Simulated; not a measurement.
## Calculated with an electronic-structure code: Ge₂W, settings compared

The command:

```bash
dft run input.yaml --threads 1 --pin off --max-ram 2560MiB --backend cpu --events-out ev --progress --plain --runs-dir out
```

input.yaml:

```yaml
crystal:
  lattice:
    - [0.0, 3.321295, 0.0]
    - [3.321295, 0.0, 0.0]
    - [1.660647, 1.660647, -4.097597]
  atoms:
    - { symbol: Ge, position: [0.3333, 0.3333, 0.3334] }
    - { symbol: Ge, position: [0.6667, 0.6667, 0.6666] }
    - { symbol: W, position: [0.0, 0.0, 0.0] }
  symmetry: { tolerance: 0.0003 }
kpoints:
  mp_grid: { grid: [6, 6, 6], shift: [0, 0, 0] }
magnetization:
  spin_polarized: false
scf:
  occupations: { method: fermi_dirac }
hamiltonian:
  pseudopotentials: { kind: paw }
  xc: pbe
basis:
  ecutwfc: 420
output:
  forces: true
  stress: true
  eigenvalues: true
```

Origin of the cell: a database entry, scaled a little.

The smearing width isn't typed, so it takes its default of 0.1 eV.

Output of this run (shortened):

```
SCF iter   1: F=—  HF=-18974.551902 eV  Δρ=2.60e-3  dr2=1.99e-3
SCF iter   2: F=—  HF=-18974.552438 eV  Δρ=1.52e-3  dr2=5.76e-4
SCF iter   3: F=—  HF=-18974.552651 eV  Δρ=3.25e-4  dr2=5.68e-5
SCF iter   4: F=—  HF=-18974.552597 eV  Δρ=9.07e-5  dr2=3.40e-6
SCF iter   5: F=—  HF=-18974.552596 eV  Δρ=5.25e-5  dr2=7.06e-7
SCF iter   6: F=-18974.552596 eV  HF=-18974.552596 eV  Δρ=7.44e-6  dr2=1.71e-8
SCF 1 converged in 6 iterations: F = -18974.552596 eV  dr2 = 1.71e-8
SCF converged after 6 iterations
Free energy (F): -18974.552596 eV
Harris-Foulkes:  -18974.552596 eV  (|F-HF|=8.11e-10)
Internal energy: -18974.517621 eV  (E = F + TS)
E sigma→0 (E₀):  -18974.535108 eV
Entropy (-TS):   -0.034975 eV (-11.658 meV/atom)
Fermi energy:    17.780891 eV
--- Per-component energies (eV) ---
  E_band       = -194.963284
  E_kinetic    = 678.364365
  E_local      = -4461.818421  (includes V_loc(G=0)·N_el)
  E_nonlocal   = 839.819649
  E_hartree    = 1936.810708
  E_xc         = -420.605522
  E_vxc        = -371.647596  (∫ρ·V_xc dr)
  E_paw        = -12603.860087  (= ΣΔE_a)
  E_vpaw       = -753.308194  (= ΣTr[D̂ρ^β])
  E_aug_tail   = 0.000609  (compensation charges beyond the density's cutoff)
  E_ewald      = -4943.228921
  E_smearing   = -0.034975  (= −TS)
  Σ components = -18974.552596   (vs F -18974.552596, Δ=0.00e0)
--- Forces (eV/Å), atoms counted from 1 ---
  atom   1  Ge     0.000000     0.000000     0.574864
  atom   2  Ge    -0.000000    -0.000000    -0.574864
  atom   3  W      0.000000     0.000000     0.000000
  max |Σ_I F_I| component: 1.39e-17 eV/Å
--- Stress (GPa, compression-positive) ---
        3.776079       0.000000       0.000000
        0.000000       3.776079       0.000000
        0.000000       0.000000       4.761164
  P = ⅓ Tr σ = 4.1044 GPa (41.044 kbar)
```

The same input was run again with these changes:

1. `scf.lower_state_search` default → light
2. `crystal.symmetry` { tolerance: 0.0003 } → { detect: false }; `scf.initial_density.chi_scale` default → 0.3
3. `accuracy` default → high
4. `basis.ecutwfc` 420 → "30 meV"; `scf.max_iter` default → 100

```
 run            end  SCF iterations  P (GPa)  max force component (eV/Å)  moment (μB)  ΔE(σ→0) (meV/atom)
base      converged               6     4.10                       0.575            –                   0
   1      converged               6     4.10                       0.575            –                0.00
   2      converged               9     4.10                       0.575            –                0.00
   3      converged               8     4.10                       0.575            –                0.00
   4  input refused               0        –                           –            –                   –
```

Energies are compared only where functional, datasets, charge and starting cell are the same.

Caveats of the base run: no moments, though an odd count or open d shells may carry them; no spin-orbit coupling, though heavy elements are present; the k mesh is coarse if the cell is a metal.

The base run ran for 1.2 s on 1 thread of AMD EPYC 9R14 (Zen 4), on a shared host, peak memory 0.4 GiB, from the program's own first density.
